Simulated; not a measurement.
Input file for the program:

Input:
```yaml
crystal:
  lattice:
    - [4.0252665243, 0.0, 0.0]
    - [0.0, 4.0252665243, 0.0]
    - [0.0, 0.0, 4.0252665243]
  atoms:
    - { symbol: Sn, position: [0.0, 0.0, 0.0] }
    - { symbol: Pt, position: [0.5, 0.5, 0.0] }
    - { symbol: Pt, position: [0.0, 0.5, 0.5] }
    - { symbol: Pt, position: [0.5, 0.0, 0.5] }
kpoints:
  mp_grid: { grid: [10, 10, 10] }
hamiltonian:
  xc: r2scan
  pseudopotentials: { kind: paw }
scf:
  occupations: { method: gaussian, width: 0.1 }
relax:
  f_tol: 0.01
  max_steps: 60
  cell: { stress_tol: 0.015 }
output: { eigenvalues: true }
```

Output (shortened):

```
Pseudopotential: Sn, paw, valence charge 14
Pseudopotential: Pt, paw, valence charge 18
Functional definition: r2SCAN
Crystal: 4 atoms, lattice volume = 65.220 Å³
Basis set: ecut = 500 eV, 1647 PW (Γ), exchange–correlation on 120×120×120 points (64 copies of the dense FFT grid, shifted against one another)
Bands: 41, of which v1, the nominal top of the filled ones, is band 34 counted from 1 (33 counted from 0)
Symmetry: 48 space group operations
Space group: Pm-3m (ITA 221), of the structure as read, at distance tolerance 4.0e-5 Å
k-points: 56 of 1000
SCF iter   1: F=—  HF=-43650.591946 eV  |F-HF|=—  |Δ(HF+E_count)|=         —  Δρ=1.55e-2  dr2=1.99e-1  dr2_τ=3.69e-2  ethr=1.77e-3  ⟨swp⟩=6.1  Hψ=8813  notcnv=0  defer=3
preconditioner: auto → Kerker (q_TF=auto, 2.747 Å⁻¹)
SCF iter   2: F=—  HF=-43650.582833 eV  |F-HF|=—  |Δ(HF+E_count)|=   9.11e-3  Δρ=6.38e-3  dr2=3.59e-2  dr2_τ=3.69e-3  ethr=2.93e-4  ⟨swp⟩=2.6  Hψ=3796  notcnv=0  defer=112
SCF iter   3: F=—  HF=-43650.579339 eV  |F-HF|=—  |Δ(HF+E_count)|=   3.49e-3  Δρ=2.00e-3  dr2=3.65e-3  dr2_τ=5.97e-5  ethr=5.29e-5  ⟨swp⟩=2.0  Hψ=2883  notcnv=0  defer=112
SCF iter   4: F=—  HF=-43650.579156 eV  |F-HF|=—  |Δ(HF+E_count)|=   1.83e-4  Δρ=5.23e-4  dr2=2.04e-4  dr2_τ=8.74e-6  ethr=5.37e-6  ⟨swp⟩=2.0  Hψ=3002  notcnv=0  defer=112
SCF iter   5: F=—  HF=-43650.579187 eV  |F-HF|=—  |Δ(HF+E_count)|=   3.13e-5  Δρ=1.66e-4  dr2=2.71e-5  dr2_τ=1.41e-6  ethr=3.00e-7  ⟨swp⟩=2.1  Hψ=3219  notcnv=0  defer=112
SCF iter   6: F=—  HF=-43650.579189 eV  |F-HF|=—  |Δ(HF+E_count)|=   2.14e-6  Δρ=3.58e-5  dr2=8.58e-7  dr2_τ=8.25e-8  ethr=3.98e-8  ⟨swp⟩=2.0  Hψ=3372  notcnv=0  defer=112
SCF iter   7: F=—  HF=-43650.579190 eV  |F-HF|=—  |Δ(HF+E_count)|=   4.34e-7  Δρ=1.87e-5  dr2=2.78e-7  dr2_τ=1.04e-8  ethr=1.47e-10  ⟨swp⟩=9.4  Hψ=10423  notcnv=0
SCF iter   8: F=-43650.579190 eV  HF=-43650.579190 eV  |F-HF|=2.60e-9  |Δ(HF+E_count)|=   1.21e-7  Δρ=5.01e-6  dr2=2.09e-8  dr2_τ=1.54e-9  ethr=1.47e-10  ⟨swp⟩=5.2  Hψ=7806  notcnv=0
SCF 1 converged in 8 iterations: F = -43650.579190 eV  dr2 = 2.09e-8
relax step   1: F+E_penalty+E_count = -43650.57918984 eV  Δ(F+E_penalty+E_count) = +0.000e0 eV  max|allowed force component| = 0.0 eV/Å  Δτ_max = 0.0000 Å  P = -0.018 GPa  Ω = 65.220 Å³  (8 SCF iters, dr2 threshold 1.00e-7 eV, accepted)
Crystal: 4 atoms, lattice volume = 65.203 Å³
iter 1 solved again at ethr=1.15e-9 eV; its pass at ethr=3.10e-3 eV (dr2=7.79e-7 eV) is discarded
SCF iter   1: F=—  HF=-43650.579187 eV  |F-HF|=—  |Δ(HF+E_count)|=         —  Δρ=3.02e-5  dr2=7.22e-7  dr2_τ=7.92e-6  ethr=1.15e-9  ⟨swp⟩=2.0  Hψ=9512  notcnv=0
preconditioner: auto → Kerker (q_TF=auto, 2.747 Å⁻¹)
SCF iter   2: F=—  HF=-43650.579195 eV  |F-HF|=—  |Δ(HF+E_count)|=   8.42e-6  Δρ=1.16e-5  dr2=5.01e-8  dr2_τ=4.56e-8  ethr=1.06e-9  ⟨swp⟩=2.0  Hψ=3922  notcnv=0
SCF iter   3: F=—  HF=-43650.579195 eV  |F-HF|=—  |Δ(HF+E_count)|=   9.43e-9  Δρ=6.79e-6  dr2=1.67e-8  dr2_τ=1.91e-9  ethr=7.37e-11  ⟨swp⟩=2.3  Hψ=2789  notcnv=0
SCF iter   4: F=—  HF=-43650.579195 eV  |F-HF|=—  |Δ(HF+E_count)|=   7.20e-9  Δρ=1.79e-6  dr2=2.69e-9  dr2_τ=1.81e-10  ethr=2.45e-11  ⟨swp⟩=2.0  Hψ=3853  notcnv=0
SCF iter   5: F=-43650.579195 eV  HF=-43650.579195 eV  |F-HF|=2.18e-11  |Δ(HF+E_count)|=  1.96e-10  Δρ=3.94e-7  dr2=1.25e-10  dr2_τ=5.46e-12  ethr=1.13e-12  ⟨swp⟩=4.4  Hψ=7327  notcnv=0
SCF 2 converged in 5 iterations: F = -43650.579195 eV  dr2 = 1.25e-10
relax step   2: F+E_penalty+E_count = -43650.57919509 eV  Δ(F+E_penalty+E_count) = -5.246e-6 eV  max|allowed force component| = 0.0 eV/Å  Δτ_max = 0.0000 Å  P = +0.042 GPa  Ω = 65.203 Å³  energy of the carried Pulay correction = +6.591e-6 eV  (5 SCF iters, …
Crystal: 4 atoms, lattice volume = 65.215 Å³
iter 1 solved again at ethr=6.57e-10 eV; its pass at ethr=3.10e-3 eV (dr2=4.46e-7 eV) is discarded
SCF iter   1: F=—  HF=-43650.579188 eV  |F-HF|=—  |Δ(HF+E_count)|=         —  Δρ=2.26e-5  dr2=4.15e-7  dr2_τ=3.92e-6  ethr=6.57e-10  ⟨swp⟩=2.0  Hψ=9508  notcnv=0
preconditioner: auto → Kerker (q_TF=auto, 2.747 Å⁻¹)
SCF iter   2: F=—  HF=-43650.579192 eV  |F-HF|=—  |Δ(HF+E_count)|=   4.18e-6  Δρ=7.69e-6  dr2=2.03e-8  dr2_τ=2.42e-8  ethr=6.10e-10  ⟨swp⟩=2.0  Hψ=3912  notcnv=0
SCF iter   3: F=—  HF=-43650.579192 eV  |F-HF|=—  |Δ(HF+E_count)|=   6.40e-9  Δρ=4.48e-6  dr2=7.20e-9  dr2_τ=9.35e-10  ethr=2.98e-11  ⟨swp⟩=2.5  Hψ=3287  notcnv=0
SCF iter   4: F=—  HF=-43650.579192 eV  |F-HF|=—  |Δ(HF+E_count)|=   2.42e-9  Δρ=1.15e-6  dr2=1.34e-9  dr2_τ=8.88e-11  ethr=1.06e-11  ⟨swp⟩=2.0  Hψ=3821  notcnv=0
SCF iter   5: F=—  HF=-43650.579192 eV  |F-HF|=—  |Δ(HF+E_count)|=  1.75e-10  Δρ=2.64e-7  dr2=7.93e-11  dr2_τ=3.12e-12  ethr=1.97e-12  ⟨swp⟩=2.1  Hψ=3040  notcnv=0
SCF iter   6: F=-43650.579192 eV  HF=-43650.579192 eV  |F-HF|=1.46e-11  |Δ(HF+E_count)|=  2.91e-11  Δρ=5.90e-8  dr2=2.14e-12  dr2_τ=1.74e-13  ethr=1.00e-12  ⟨swp⟩=5.0  Hψ=10315  notcnv=0
SCF 3 converged in 6 iterations: F = -43650.579192 eV  dr2 = 2.14e-12
relax step   3: F+E_penalty+E_count = -43650.57919206 eV  Δ(F+E_penalty+E_count) = -2.222e-6 eV  max|allowed force component| = 0.0 eV/Å  Δτ_max = 0.0000 Å  P =  0.000 GPa  Ω = 65.215 Å³  energy of the carried Pulay correction = +1.932e-6 eV  (6 SCF iters, accepted)
Crystal: 4 atoms, lattice volume = 65.215 Å³
iter 1 solved again at ethr=1.50e-8 eV; its pass at ethr=3.10e-3 eV (dr2=1.02e-5 eV) is discarded
SCF iter   1: F=—  HF=-43650.579185 eV  |F-HF|=—  |Δ(HF+E_count)|=         —  Δρ=1.25e-6  dr2=3.35e-10  dr2_τ=9.96e-10  ethr=1.50e-8  ⟨swp⟩=4.1  Hψ=15594  notcnv=0
preconditioner: auto → Kerker (q_TF=auto, 2.747 Å⁻¹)
SCF iter   2: F=—  HF=-43650.579183 eV  |F-HF|=—  |Δ(HF+E_count)|=   1.80e-6  Δρ=5.20e-7  dr2=1.08e-10  dr2_τ=7.99e-11  ethr=1.00e-12  ⟨swp⟩=3.0  Hψ=5091  notcnv=0
SCF iter   3: F=—  HF=-43650.579183 eV  |F-HF|=—  |Δ(HF+E_count)|=  2.18e-11  Δρ=3.23e-7  dr2=2.57e-11  dr2_τ=9.93e-12  ethr=1.00e-12  ⟨swp⟩=1.0  Hψ=2296  notcnv=0
SCF iter   4: F=-43650.579183 eV  HF=-43650.579183 eV  |F-HF|=5.09e-11  |Δ(HF+E_count)|=  2.18e-11  Δρ=5.95e-8  dr2=9.93e-13  dr2_τ=8.92e-13  ethr=1.00e-12  ⟨swp⟩=4.5  Hψ=9865  notcnv=0
SCF 4 converged in 4 iterations: F = -43650.579183 eV  dr2 = 9.93e-13
relax step   4: F+E_penalty+E_count = -43650.57918299 eV  Δ(F+E_penalty+E_count) = +9.077e-6 eV  max|allowed force component| = 0.0 eV/Å  Δτ_max = 0.0000 Å  P =  0.000 GPa  Ω = 65.215 Å³  stress off target by 9.01e-5 GPa  SCF on the basis re-selected at this …
basis re-selected at this cell: Δ(F+E_penalty+E_count) = +9.077e-6 eV, ΔP =  0.000 GPa vs the last step
the relaxation is at rest under the 48 symmetry operations that the run kept from its start: a minimum is not shown …
SCF converged after 4 iterations
Stability not checked: this state was not tested for a lower state beside it, because too few of the mixer's solves of this state at the end of the SCF gave a …
Free energy (F): -43650.579183 eV
Harris-Foulkes:  -43650.579183 eV  (|F-HF|=5.09e-11)
Internal energy: -43650.573802 eV  (E = F + TS)
E sigma→0 (E₀):  -43650.576492 eV
Entropy (-TS):   -0.005381 eV (-1.345 meV/atom)
Fermi energy:    21.004560 eV
--- Per-component energies (eV) ---
  E_band       = -513.593948
  E_kinetic    = 2106.722359
  E_local      = -5264.081697  (includes V_loc(G=0)·N_el)
  E_nonlocal   = 575.528658
  E_hartree    = 2191.081076
  E_xc         = -1125.732064
  E_vxc        = -1119.261933  (∫ρ·V_xc dr)
  E_paw        = -32605.422212  (= ΣΔE_a)
  E_vpaw       = -1266.478665  (= ΣTr[D̂ρ^β])
  E_aug_tail   = 0.000465  (compensation charges beyond the density's cutoff)
  E_vtau       = 71.814685  (kinetic-family band-sum trace: ∫τ·v_τ [+ j·A + Jᵃ·Aᵃ] dr)
  E_ewald      = -9528.711224
  E_core_change = 0.040836  (= ΣΔE_core)
  E_smearing   = -0.005381  (= −TS)
  E_closure    =  0.000000  (closes the sum)
  Σ components = -43650.579183   (vs F -43650.579183, Δ=0.00e0)
  [band-id]    e_kinetic+e_local+e_nonlocal+2·e_hartree+e_vxc+e_vpaw+e_augmentation_tail+e_vtau = -513.593975   (vs E_band -513.593948, Δ=-2.72e-5)
--- Forces (eV/Å), atoms counted from 1 ---
  atom   1  Sn     0.00000000     0.00000000     0.00000000
  atom   2  Pt     0.00000000     0.00000000     0.00000000
  atom   3  Pt     0.00000000     0.00000000     0.00000000
  atom   4  Pt     0.00000000     0.00000000     0.00000000
  max |Σ_I F_I| component: 0.0 eV/Å
--- Stress (GPa, compression-positive) ---
       -0.000090       0.000000       0.000000
        0.000000      -0.000090       0.000000
        0.000000       0.000000      -0.000090
  P = ⅓ Tr σ = -0.0001 GPa (-0.001 kbar)
--- Band table (eV; the first three rows and the last of 56) ---
  k-point 0: bands = ["-79.4465", "-79.4203", "-79.4203", "-33.2218", "-33.2218", "-33.2218", "-33.0853", "-33.0853", "-33.0853", "-32.9482", "-32.9482", "-32.9482", "-1.7580", "-1.7580", "-1.7430", "-1.7430", "-1.7430", "8.8005", "13.8347", "15.1944", …
  k-point 1: bands = ["-79.4459", "-79.4209", "-79.4203", "-33.2182", "-33.2182", "-33.2160", "-33.0864", "-33.0864", "-33.0856", "-32.9547", "-32.9510", "-32.9510", "-1.7565", "-1.7541", "-1.7427", "-1.7415", "-1.7415", "8.9172", "13.9091", "15.1054", …
  k-point 2: bands = ["-79.4443", "-79.4225", "-79.4203", "-33.2081", "-33.2081", "-33.1993", "-33.0895", "-33.0895", "-33.0863", "-32.9733", "-32.9582", "-32.9582", "-1.7526", "-1.7440", "-1.7420", "-1.7378", "-1.7378", "9.2612", "14.0705", "14.8250", …
  k-point 55: bands = ["-79.4290", "-79.4290", "-79.4290", "-33.2674", "-33.2195", "-33.2195", "-33.2195", "-32.9940", "-32.9940", "-32.9940", "-32.9377", "-32.9377", "-1.7588", "-1.7588", "-1.7588", "-1.7012", "-1.7012", "11.2265", "14.5648", "14.5648", …
--- Relaxed structure (3 steps of the walk, 2 accepted, 1 SCFs on fresh bases) ---
  F+E_penalty+E_count = -43650.57918299 eV   max|allowed force component| = 0.0 eV/Å   (the final SCF, on the basis selected at the relaxed cell)
  cell:  # Å, volume = 65.2153 Å³
    - [4.0251605343609835, 0.0, 0.0]
    - [0.0, 4.0251605343609835, 0.0]
    - [0.0, 0.0, 4.0251605343609835]
  atoms:
    - { symbol: Sn, position: [-1.643171128167314e-47, -5.779429485278139e-48, 1.359865761241915e-48] }
    - { symbol: Pt, position: [0.5, 0.5, -2.266441831235289e-48] }
    - { symbol: Pt, position: [7.139288636245016e-48, 0.5, 0.5] }
    - { symbol: Pt, position: [0.5, 1.461877532599003e-47, 0.5] }
```

Cost: roughly 90 core-seconds on shared cores.

The workflow started from a Materials Project entry (that database holds measured and hypothetical structures alike); the Crystallography Open Database files this formula in space group No. 221, but the cells were not matched. Whether it is the stable phase at ambient conditions was not checked. The cell was relaxed with r²SCAN under the symmetry of its start; whether a distortion lowers the energy is not shown. No spin polarisation was allowed. Scalar-relativistic: spin–orbit coupling is off unless named, which matters more the heavier the elements.

Potentials: the later of the program's two PAW sets.

The program is a plane-wave DFT code.
